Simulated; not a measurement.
**Polymorphs and borrowed structures of Ca2H3Br**

Ca2H3Br was placed in 7 structures, taken from a database of computed structures, borrowed from other compounds or built from prototypes, and relaxed with PBEsol and then r2SCAN+rVV10, symmetry kept. Energies are static, from a final single point; gaps are the least over its mesh and special points. Computed values for non-magnetic cells; some structures come from databases, others from prototypes and may be hypothetical.

```csv
start,ends in,volume (Å³/atom),"energy, r2SCAN+rVV10 (meV/atom)","gap, r2SCAN+rVV10 (eV)",shaken (PBEsol)
Hf2Al3Cu type (No. 166),R-3m,16.22,674,metal,falls 612 meV
Mg2Ni3P type (No. 166),R-3m,16.22,674,metal,falls 612 meV
Sm2Ga3Cu type (No. 156),P3m1,22.50,248,2.77,falls 238 meV
La2Cu3Ni type (No. 25),Pmm2,21.00,433,2.17,falls 368 meV
La2CuSi3 type (No. 187),P-6m2,15.68,805,metal,falls 643 meV
database cell P-3m1 (6 atoms),P-3m1,14.76,0,2.10,returns (6 atoms)
Hg2I3Br type (No. 8),P-3m1,14.76,0,2.10,returns (6 atoms)
```
Energies count from the lowest cell; the last column tells what a randomly displaced small cell does when relaxed without symmetry, which tests only the distortions that fit it.

Of the symmetric cells the lowest is the one started from database cell P-3m1 (6 atoms), which ends in P-3m1 (No. 164), 248 meV an atom below the next (Sm2Ga3Cu type (No. 156)). With PBEsol some shaken cells land within 15 meV an atom of the lowest symmetric one. Other structures, not tried here, could lie lower.

The start from Hg2I3Br type (No. 8) relaxes into the same structure as database cell P-3m1 (6 atoms). The start from Mg2Ni3P type (No. 166) relaxes into the same structure as Hf2Al3Cu type (No. 166). The falls are PBEsol's, in meV an atom on the shaken cell's own mesh; a cell that falls isn't a minimum, and its place in the table may change once it distorts.

The cells in order of energy (the first three):
- database cell P-3m1 (6 atoms): P-3m1, 14.76 Å³ an atom. Around Ca lie 7 H at 2.25–2.57 Å and 3 Br at 3.10 Å; around H lie 4 Ca at 2.25–2.29 Å and 3 H at 2.46 Å and 3 Br at 3.27 Å; around H lie 6 H at 2.46 Å and 6 Ca at 2.57 Å; around Br lie 6 Ca at 3.10 Å and 6 H at 3.27 Å.
- Sm2Ga3Cu type (No. 156): P3m1, 22.50 Å³ an atom. Ca has 6 H at 2.29–2.37 Å; Ca has 3 H at 2.31 Å and 3 Br at 2.83 Å; H has 3 Ca at 2.31 Å; H has 3 Ca at 2.37 Å; H has 3 Ca at 2.29 Å; Br has 3 Ca at 2.83 Å.
- La2Cu3Ni type (No. 25): Pmm2, 21.00 Å³ an atom. Around Ca lie 6 H at 2.14–2.66 Å; around Ca lie 2 H at 2.06 Å and 4 Br at 2.99 Å; around H lie 2 Ca at 2.06 Å; around H lie 4 Ca at 2.66 Å and 2 H at 2.69 Å; around H lie 2 Ca at 2.14 Å and 2 H at 2.69 Å; around Br lie 4 Ca at 2.99 Å.

The lowest symmetric cell:
```
CELL_PARAMETERS angstrom
3.87610 0.00000 0.00000
-1.93805 3.35680 0.00000
0.00000 0.00000 6.80815
ATOMIC_POSITIONS crystal
Ca 0.66667 0.33333 0.18580
Ca 0.33333 0.66667 0.81420
H 0.66667 0.33333 0.85014
H 0.33333 0.66667 0.14986
H 0.00000 0.00000 0.00000
Br 0.00000 0.00000 0.50000
```

Spin-orbit coupling is left out.

Wall times with 6 atoms in the input: r2SCAN+rVV10 single point (7 runs), 14 to 67 s each; PBEsol relaxation (14 runs), 7.2 s to 6.7 min each; r2SCAN+rVV10 relaxation (7 runs), 38 s to 5 min each. They ran on 2 threads of various Arm Neoverse and Intel Xeon processors. Launch command: `dft run input.yaml --threads 2 --pin off --max-ram 2211MiB --backend cpu --events-out ev --progress --plain --runs-dir out`. Each time covers all that its run computed. The hosts were shared, so the times are rough. The program was a development build.
